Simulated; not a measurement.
NbSnS:
```
CELL_PARAMETERS angstrom
      3.87344     0.00000     0.00000
      0.00000     3.87344     0.00000
      0.00000     0.00000     7.72925
ATOMIC_POSITIONS crystal
  Nb 0.00000 0.50000 0.71027
  Nb 0.50000 0.00000 0.28973
  Sn 0.00000 0.00000 0.00000
  Sn 0.50000 0.50000 0.00000
  S  0.50000 0.00000 0.62175
  S  0.00000 0.50000 0.37825
```
The run is spin-polarised; the two Nb atoms carry small parallel moments pointing down (net −0.38 μB per cell on an 11×11×6 k-mesh), so ↓ is the majority spin.

Relaxed with r²SCAN. Special points in fractions of this cell's reciprocal vectors: Γ (0.000, 0.000, 0.000); X (0.000, 0.500, 0.000); M (0.500, 0.500, 0.000); Z (0.000, 0.000, 0.500); R (0.000, 0.500, 0.500); A (0.500, 0.500, 0.500).

List the band energies nearest the Fermi level at these points for r²SCAN in a plane-wave PAW code.

In eV from the Fermi level; about four levels below and three above (degenerate sets whole), none deeper than 8.9 eV; points with the same levels are listed once.

| k | below | above |
|---|---|---|
| Γ ↑ | -1.12 -0.25 -0.22 -0.22 | 0.00 0.21 0.56 |
| X ↑ | -1.34 -1.34 -0.02 -0.02 | 1.31 1.31 1.74 1.74 |
| M ↑ | -4.18 -4.18 -2.37 -2.37 | 1.08 1.08 1.42 1.42 |
| Z ↑ | -2.40 -2.40 -0.26 -0.01 -0.01 | 0.01 0.68 1.07 |
| R ↑ | -2.44 -2.44 -0.97 -0.97 | 0.35 0.35 1.21 1.21 |
| A ↑ | -3.53 -3.53 -3.14 -3.14 | 0.88 0.88 1.08 1.08 |
| Γ ↓ | -0.37 -0.37 -0.29 -0.03 | 0.12 0.44 1.22 |
| X ↓ | -1.43 -1.43 -0.27 -0.27 | 1.11 1.11 1.66 1.66 |
| M ↓ | -4.20 -4.20 -2.45 -2.45 | 0.61 0.61 1.27 1.27 |
| Z ↓ | -0.29 -0.13 -0.13 -0.02 | 0.55 0.89 1.14 |
| R ↓ | -2.49 -2.49 -1.08 -1.08 | 0.02 0.02 1.19 1.19 |
| A ↓ | -3.56 -3.56 -3.19 -3.19 | 0.62 0.62 0.79 0.79 |

Space group P4/nmm. The start of the workflow was typed in or built on a structure type; neither database checked (COD, Materials Project) lists it. Whether it is the stable phase at ambient conditions was not checked. The r²SCAN relaxation kept the symmetry of its start; its stability against distortions is not shown here. Magnetic state: ferromagnetic, chosen from 3 collinear starts compared on coarse meshes (ties went to the first, and starts can fall back to one state), not a proven ground state. Other orbital occupations within this spin state were not tried. No Hubbard U is applied. Scalar-relativistic: spin–orbit coupling is off unless named, which matters more the heavier the elements.

Potentials: the earlier of the program's two PAW sets. The files were generated under PBE; for other functionals the program regenerates the frozen cores, and for LDA and PBEsol the local potential too.
